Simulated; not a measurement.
Given:

BAsO4:
```
CELL_PARAMETERS angstrom
     -2.28781     2.28781     3.43133
      2.28781    -2.28781     3.43133
      2.28781     2.28781    -3.43133
ATOMIC_POSITIONS crystal
  B  0.25000 0.75000 0.50000
  As 0.00000 0.00000 0.00000
  O  0.14318 0.02095 0.43007
  O  0.97905 0.40913 0.12223
  O  0.59087 0.71311 0.56993
  O  0.28689 0.85682 0.87777
```

This is the PBE-relaxed structure.

Q: All from PBE in a plane-wave PAW code, unless another level is named. Predict the band gap.

A: 4.45 eV (indirect).

Q: What about the formation energy from the elements (no fitted shifts)?

A: -1.65 eV/atom.

Q: And the smallest direct gap on the standard path?

A: 4.90 eV.

Q: Give the conduction-band minimum.

A: at Γ.

Q: Predict the valence-band maximum.

A: at M.

Space group I-4. The workflow started from a Materials Project entry (that database holds measured and hypothetical structures alike); the Crystallography Open Database files this formula in space group No. 82, but the cells were not matched. Whether it is the stable phase at ambient conditions was not checked. The PBE relaxation kept the symmetry of its start; whether a distortion lowers the energy is not shown. The references are the lowest solids computed at this level, not always the standard phases (solids in place of the gases). Spin–orbit coupling is left out wherever it is not named.

Potentials: the earlier of the program's two PAW sets.
